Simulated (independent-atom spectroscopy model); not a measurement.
# Electron backscattering and penetration of CuNi₂P₂O₈

Material: CuNi₂P₂O₈, density 4.2 g/cm³ (from a DFT-relaxed cell). Monte Carlo simulation with 6000 electron tracks, free-atom Dirac elastic cross sections and the Joy-Luo stopping power; no straggling, secondaries or channelling.

Beam tilt 0° from the normal.

```
beam (keV)  backscatter coefficient  mean exit energy / beam energy  depth holding 99 % of tracks (nm)  median deposition depth (nm)  radius holding 90 % of exits (nm)
         2                     0.21                            0.65                                 50                            17                                 25
        20                     0.19                            0.62                               2100                           720                               1200
        30                     0.21                            0.63                               4100                          1500                               2500
```

Run: 1.2 s of CPU time on 1 thread of Intel(R) Xeon(R) Processor @ 2.60GHz (shared host), peak memory 0.87 GiB.
